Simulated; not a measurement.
## KSF₃: settings compared

Input:

```yaml
crystal:
  lattice:
    - [-3.005395, 3.005395, 4.02716]
    - [3.005395, -3.005395, 4.02716]
    - [3.005395, 3.005395, -4.02716]
  atoms:
    - { symbol: K, position: [0.25, 0.25, 0.0] }
    - { symbol: K, position: [0.75, 0.75, 0.0] }
    - { symbol: S, position: [0.5, 0.0, 0.5] }
    - { symbol: S, position: [0.0, 0.5, 0.5] }
    - { symbol: F, position: [0.75, 0.25, 0.5] }
    - { symbol: F, position: [0.25, 0.75, 0.5] }
    - { symbol: F, position: [0.723, 0.223, 0.946] }
    - { symbol: F, position: [0.223, 0.277, 0.5] }
    - { symbol: F, position: [0.277, 0.777, 0.054] }
    - { symbol: F, position: [0.777, 0.723, 0.5] }
  symmetry: { tolerance: 0.0003 }
kpoints:
  mp_grid: { grid: [4, 4, 4], shift: [0, 0, 0] }
magnetization:
  spin_polarized: false
scf:
  occupations: { method: methfessel_paxton, width: 0.0104 }
hamiltonian:
  pseudopotentials: { kind: paw }
  xc: r2scan
basis:
  ecutwfc: 500
output:
  forces: true
  stress: true
  eigenvalues: true
```

Run with:

```bash
dft run input.yaml --threads 1 --pin off --max-ram 2560MiB --backend cpu --events-out ev --progress --plain --runs-dir out
```

Origin of the cell: a known structure type with other elements, at an estimated volume, so it need not be a known compound.

Output of this run (shortened):

```
SCF iter   1: F=—  HF=-9752.725248 eV  Δρ=9.58e-3  dr2=1.53e-1  dr2_τ=2.20e-1  defer=6
SCF iter   2: F=—  HF=-9752.867615 eV  S|Δr|=    0.00e0  Δρ=7.96e-3  dr2=7.86e-2  dr2_τ=2.58e-3  defer=72
SCF iter   3: F=—  HF=-9752.866104 eV  S|Δr|=    0.00e0  Δρ=7.04e-3  dr2=7.09e-2  dr2_τ=2.03e-3  defer=33
SCF iter   4: F=—  HF=-9752.856774 eV  S|Δr|=    0.00e0  Δρ=5.36e-3  dr2=4.07e-2  dr2_τ=1.41e-3  defer=33
SCF iter   5: F=—  HF=-9752.851802 eV  S|Δr|=    0.00e0  Δρ=4.18e-3  dr2=2.39e-2  dr2_τ=9.58e-4  defer=33
SCF iter   6: F=—  HF=-9752.848390 eV  S|Δr|=    0.00e0  Δρ=2.95e-3  dr2=1.19e-2  dr2_τ=4.91e-4  defer=33
SCF iter   7: F=—  HF=-9752.846472 eV  S|Δr|=    0.00e0  Δρ=2.04e-3  dr2=5.39e-3  dr2_τ=2.50e-4  defer=33
SCF iter   8: F=—  HF=-9752.845364 eV  S|Δr|=    0.00e0  Δρ=7.99e-4  dr2=7.03e-4  dr2_τ=4.24e-5  defer=35
SCF iter   9: F=—  HF=-9752.845227 eV  S|Δr|=    0.00e0  Δρ=9.64e-5  dr2=9.70e-6  dr2_τ=7.36e-7  defer=9
SCF iter  10: F=—  HF=-9752.845347 eV  S|Δr|=    0.00e0  Δρ=1.19e-5  dr2=1.01e-7  dr2_τ=1.49e-8  defer=9
SCF iter  11: F=-9752.845347 eV  HF=-9752.845347 eV  S|Δr|=    0.00e0  Δρ=3.64e-6  dr2=9.89e-9  dr2_τ=1.43e-9
SCF 1 converged in 11 iterations: F = -9752.845347 eV  dr2 = 9.89e-9
SCF converged after 11 iterations
Stability not checked: this state was not tested for a lower state beside it, because cold or Methfessel-Paxton smearing, or corrected tetrahedra, fill the levels in a way that the test cannot read (fill_not_monotonic; […]
Free energy (F): -9752.845347 eV
Harris-Foulkes:  -9752.845347 eV  (|F-HF|=4.42e-9)
Internal energy: -9752.844993 eV  (E = F + TS)
E sigma→0 (E₀):  -9752.845258 eV
Entropy (-TS):   -0.000354 eV (-0.035 meV/atom)
Fermi energy:    5.781949 eV
--- Per-component energies (eV) ---
  E_band       = -465.402923
  E_kinetic    = 1966.389476
  E_local      = -4738.182146  (includes V_loc(G=0)·N_el)
  E_nonlocal   = 520.479509
  E_hartree    = 1716.191179
  E_xc         = -925.206889
  E_vxc        = -1259.037819  (∫ρ·V_xc dr)
  E_paw        = -4008.154884  (= ΣΔE_a)
  E_vpaw       = -470.907807  (= ΣTr[D̂ρ^β])
  E_aug_tail   = 0.006269  (compensation charges beyond the density's cutoff)
  E_vtau       = 83.471194  (kinetic-family band-sum trace: ∫τ·v_τ [+ j·A + Jᵃ·Aᵃ] dr)
  E_ewald      = -4283.567253
  E_core_change = -0.800253  (= ΣΔE_core)
  E_smearing   = -0.000354  (= −TS)
  Σ components = -9752.845347   (vs F -9752.845347, Δ=0.00e0)
--- Forces (eV/Å), atoms counted from 1 ---
[… 5 lines left out …]
  atom   6  F      0.000000    -0.000000     0.000000
  atom   7  F     -0.981415    -0.981415     0.000000
  atom   8  F      0.981415    -0.981415     0.000000
  atom   9  F      0.981415     0.981415     0.000000
  atom  10  F     -0.981415     0.981415     0.000000
  max |Σ_I F_I| component: 2.22e-16 eV/Å
--- Stress (GPa, compression-positive) ---
        9.060553       0.000000       0.000000
        0.000000       9.060553       0.000000
        0.000000      -0.000000       3.947563
  P = ⅓ Tr σ = 7.3562 GPa (73.562 kbar)
```

The same input was run again with these changes:

1. `basis.ecutwfc` 500 → "18.4 Ry"
2. `basis.ecutrho_ratio` default → 6
3. `scf.occupations.method` methfessel_paxton → fermi_dirac; `scf.occupations.width` 0.0104 → 0.3
4. `basis.ecutrho_ratio` default → 1; `scf.max_iter` default → 100

```tsv
run	end	SCF iterations	P (GPa)	max force component (eV/Å)	moment (μB)	ΔE(σ→0) (meV/atom)
base	converged	11	7.36	0.981	–	0
1	converged	11	5.21	1.137	–	1688.66
2	converged	11	7.36	0.981	–	0.00
3	converged	7	7.98	0.926	–	-7.47
4	converged	11	10.65	1.030	–	-220.05
```

Energies are compared only where functional, datasets, charge and starting cell are the same.

Not properties of the system: run 1 (too coarse or loose: `basis.ecutwfc` = "18.4 Ry"), run 3 (too coarse or loose: `scf.occupations.width` = 0.3), run 4 (a density cutoff below four times the waves').

Caveats of the base run: no spin, though holes on the anions or broken bonds may carry moments; the k mesh is coarse if the cell is a metal.

Run 1: the cutoff lies below the datasets' advice.
Run 3: wide smearing.
Run 4: the cutoff lies below the datasets' advice.

The base run took 17 s on 1 thread of Arm Neoverse V1, with other jobs on the host, peak memory 0.81 GiB, from the program's own first density.
